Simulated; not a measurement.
**ZrO$_{2}$ (I4_1/amd), random displacements**

Method: DFT LDA, scalar-relativistic, plane waves, PAW. Settings: plane waves to 420 eV, k-mesh 8×8×8 (Γ-centred), Gaussian smearing 0.05 eV. No spin polarisation. Energies are free energies at this smearing, counted from the undisturbed cell; pressure is positive in compression.

The undisturbed cell (as given, not relaxed at this level; this form isn't the usual structure):

```
Zr O
1.0
    -2.00760    2.00760    5.34589
     2.00760   -2.00760    5.34589
     2.00760    2.00760   -5.34589
Zr O
2 4
Cartesian
  0.0000 0.0000 0.0000
  0.0000 2.0076 2.6729
  0.0000 0.0000 8.5362
  0.0000 0.0000 2.1555
  0.0000 2.0076 4.8285
  0.0000 2.0076 0.5174
```

The atoms are displaced (Å, in the unstrained cell):

```
atom ux uy uz
 Zr1   0.024  -0.054   0.136
 Zr2  -0.090   0.067  -0.025
  O3   0.051   0.001   0.016
  O4   0.041   0.080  -0.078
  O5  -0.017  -0.090  -0.047
  O6  -0.010  -0.004  -0.002
```

Strain (Voigt, engineering shear): (0.0081, -0.0098, -0.0135, 0.0028, 0.0131, -0.0265).

(1) What are the energy change, the stress and the forces?

Answers

(1) ΔE = 101.8 meV/atom; stress (xx, yy, zz, yz, xz, xy; compression positive) (-10.85, 7.68, 8.03, -3.27, -1.04, 0.83) GPa; gap on the mesh 3.72 eV.
| atom | Fx (eV/Å) | Fy | Fz |
| --- | --- | --- | --- |
| Zr1 | -0.15 | 0.70 | -4.90 |
| Zr2 | 0.92 | -0.39 | 1.89 |
| O3 | -1.01 | 0.29 | -0.54 |
| O4 | 0.00 | -0.76 | 2.46 |
| O5 | 0.44 | 0.25 | 0.91 |
| O6 | -0.19 | -0.09 | 0.19 |

Cost: 1 run of about 0.84 core-minutes, on Arm Neoverse V2 (shared hosts).